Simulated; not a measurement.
Relaxed-ion elastic tensor of AlN (rock salt, Fm-3m) in GPa (Voigt order), PBE (plane waves, PAW); density 4.04 g/cm³, 8.43 Å³ per atom.

```
422  167  167  0.0  0.0  0.0
167  422  167  0.0  0.0  0.0
167  167  422  0.0  0.0  0.0
0.0  0.0  0.0  305  0.0  0.0
0.0  0.0  0.0  0.0  305  0.0
0.0  0.0  0.0  0.0  0.0  305
```

### Question
Is the crystal mechanically stable?

### Answer
Yes: the smallest eigenvalue of C is 255 GPa.

### Question
Work out the Voigt, Reuss and Hill averages.

### Answer
K_V = 252, K_R = 252, K_H = 252; G_V = 234, G_R = 196, G_H = 215 GPa.

### Question
Give Young's modulus, Poisson's ratio, Pugh's ratio and the universal anisotropy index.

### Answer
E = 9KG/(3K + G) = 503 GPa; ν = 0.17; K/G = 1.17 (brittle by the Pugh limit of 1.75); A_U = 5G_V/G_R + K_V/K_R − 6 = 0.97.

### Question
Estimate the sound speeds and the Debye temperature.

### Answer
v_l = √((K + 4G/3)/ρ) = 11600 m/s, v_t = √(G/ρ) = 7300 m/s, mean 8030 m/s; Θ = (h/k)(3n/4πV)^(1/3) v_m = 1180 K.

### Question
Give the Zener ratio and Young's modulus along [100], [110] and [111].

### Answer
A = 2C44/(C11 − C12) = 2.39; 1/E = S11 − 2(S11 − S12 − S44/2)Γ with Γ = 0, 1/4, 1/3 gives 328, 523, 653 GPa.

This is a known high-pressure phase of the composition, computed here at zero pressure and temperature. The cell was relaxed with PBE under the symmetry of its start; phonons on a q-mesh show no instability.

Potentials: the later of the program's two PAW sets.
